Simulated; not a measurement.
Screening candidate structures of TePbS4

Level of theory: DFT PBE, scalar-relativistic, plane waves, PAW. The screen uses 420 eV, coarse Γ-centred meshes (up to 0.6 Å⁻¹ on the start cell), Gaussian smearing of 0.15 eV, tolerances of 0.08 eV/Å and 0.8 GPa and 16 steps at most, with the symmetry of each start kept. No spin polarisation. Energies are free energies per atom, good to about 0.1 eV/atom between metallic cells, end volumes are rough, and groups of ends are read at 0.1 Å.

The candidates are structure types from databases with the species swapped and random cells on Wyckoff sites, with guessed sizes.

| # | made from | sites | V start (Å³/atom) |
| --- | --- | --- | --- |
| 1 | random sites (P6/mmm) | Te 1b; Pb 1a; S 4h | 29.2 |
| 2 | random sites (P-6m2) | Te 1a; Pb 1c; S 3k, 1e | 30.4 |
| 3 | TbAlCo4 cell (Cmmm) | Te 2c; Pb 2a; S 4i, 4f | 27.0 |
| 4 | random sites (I4/mmm) | Te 2b; Pb 2a; S 8i | 29.5 |
| 5 | TiVO4 cell (F222) | Te 4d; Pb 4a; S 8h, 8g | 28.8 |
| 6 | random sites (Immm) | Te 2a; Pb 2c; S 4g, 4h | 26.6 |
| 7 | LiAgF4 cell (C2/m) | Te 2a; Pb 2d; S 4i, 4h | 24.7 |
| 8 | random sites (Amm2) | Te 2a; Pb 2b; S 8f | 26.3 |
| 9 | CaSnF4 cell (P4/mmm) | Te 1b; Pb 1c; S 4i | 25.1 |
| 10 | random sites (I4/mmm) | Te 2a; Pb 2b; S 4d, 4e | 29.5 |
| 11 | random sites (Imm2) | Te 2b; Pb 2b; S 8e | 30.8 |
| 12 | random sites (Amm2) | Te 2b; Pb 2a; S 8f | 26.9 |
| 13 | random sites (I-4m2) | Te 2c; Pb 2b; S 2a, 4e, 2d | 29.8 |
| 14 | Te4MoW cell (P3m1) | Te 1a; Pb 1b; S 1a, 1b, 1b, 1a | 35.6 |
| 15 | NbMoS4 cell (Pm) | Te 1a; Pb 1b; S 1a, 1b, 1b, 1a | 24.3 |
| 16 | random sites (F-43m) | Te 4b; Pb 4d; S 16e | 29.5 |
| 17 | random sites (P4/mmm) | Te 1c; Pb 1a; S 4j | 27.6 |
| 18 | random sites (P3m1) | Te 1b; Pb 1a; S 1b, 3d | 30.9 |
| 19 | random sites (P6/mmm) | Te 1b; Pb 1a; S 2c, 2d | 30.4 |
| 20 | random sites (C2/m) | Te 2c; Pb 2d; S 4i, 4g | 27.2 |
| 21 | DyYC4 cell (Cmmm) | Te 2c; Pb 2a; S 4i, 4j | 22.2 |
| 22 | TaTiTe4 cell (P-3m1) | Te 1b; Pb 1a; S 2d, 2d | 26.9 |
| 23 | AsPRh4 cell (R-3m) | Te 3b; Pb 3a; S 6c, 6c | 23.9 |
| 24 | NbRhO4 cell (Cmmm) | Te 2a; Pb 2c; S 4j, 4g | 28.2 |
| 25 | random sites (P6/mmm) | Te 1b; Pb 1a; S 2e, 2c | 29.8 |
| 26 | LaCeRu4 cell (F-43m) | Te 4a; Pb 4c; S 16e | 25.4 |
| 27 | DyHoC4 cell (P4/mmm) | Te 1d; Pb 1a; S 2g, 2h | 21.7 |
| 28 | random sites (I4/mmm) | Te 2b; Pb 2a; S 4d, 4e | 32.7 |
| 29 | CaPbI4 cell (C2/m) | Te 2d; Pb 2a; S 4i, 4i | 29.9 |
| 30 | RbFeF4 cell (P4/mmm) | Te 1d; Pb 1a; S 2h, 2e | 25.7 |
| 31 | random sites (P-6m2) | Te 1b; Pb 1a; S 2g, 1d, 1e | 29.4 |
| 32 | random sites (P-6m2) | Te 1b; Pb 1f; S 2h, 2g | 31.9 |

Q: Which candidates end lowest after the short relaxation, and how do the others rank?

A: The lowest end has space group Amm2 (No. 38) and 26.1 Å³/atom; only candidate 12 reaches it. The lowest start before relaxing, candidate 29, ends close behind. 2 other ends lie within 0.1 eV/atom of it, so the top isn't resolved yet.

```
 #  E start (eV/atom)  E end (eV/atom)  end group  V end (Å³/atom)       finished  same end as
12               0.35             0.00       Amm2             26.1            yes            -
15               0.44             0.06         Pm             27.1  stopped early            -
22               0.18             0.09      P-3m1             28.5            yes            -
29               0.16             0.11       C2/m             25.9            yes            -
11               4.21             0.13       Imm2             31.2  stopped early            -
32               1.02             0.15      P-6m2             37.7            yes            -
21               2.38             0.16       Cmmm             28.1            yes            -
 8               1.38             0.17       Amm2             27.5            yes            -
 6               1.22             0.21       Immm             25.3            yes            -
23               0.42             0.22       R-3m             24.6            yes            -
27               2.46             0.22     P4/mmm             28.2            yes            -
 7               0.45             0.23       Cmmm             26.5            yes            -
24               0.25             0.23       Cmmm             27.0            yes            7
 5               0.27             0.23      I-4m2             29.4            yes            -
28               1.71             0.27     I4/mmm             23.1            yes            -
10               2.24             0.27     I4/mmm             23.1            yes           28
20               0.70             0.31       C2/m             27.8            yes            -
 1               0.96             0.31     P6/mmm             28.1            yes            -
14               0.77             0.31       P3m1             44.9            yes            -
 9               0.33             0.31     P4/mmm             25.1            yes            -
 3               0.63             0.41       Cmmm             21.2            yes            -
13               1.46             0.42      I-4m2             24.5            yes            -
31               2.15             0.44      P-6m2             33.1            yes            -
18               1.34             0.46       P3m1             43.4            yes            -
30               0.99             0.48     P4/mmm             30.2            yes            -
 2               0.74             0.48      P-6m2             35.6            yes            -
19               0.95             0.51     P6/mmm             22.0            yes            -
17               7.02             0.58     P4/mmm             48.2            yes            -
25               8.12             0.61     P6/mmm             36.9            yes            -
 4               1.96             0.66     I4/mmm             32.1            yes            -
26               0.87             0.66      F-43m             20.6            yes            -
16               2.20             0.72      F-43m             21.7            yes            -
```

Energies count from the lowest end; groups are read at 0.1 Å. Cells stopped early, at the step cap or the time limit, are upper bounds. Ends are matched loosely, so a merged end can be a slightly distorted copy, and ends listed apart can be strained forms of one structure.

No dispersion correction is applied, so the spacing and binding between layers, chains or molecules are poorly described (P-3m1, C2/m, P-6m2), and this can change margins and order among such cells. These runs have no spin–orbit coupling, which can matter for Pb and Te. The runs shown took about 19 CPU minutes on AMD EPYC 7R43 64-Core Processor (Zen 3), a shared host. Some structure types and database cells were kept out of the candidates from the start, so a known form may be missing.
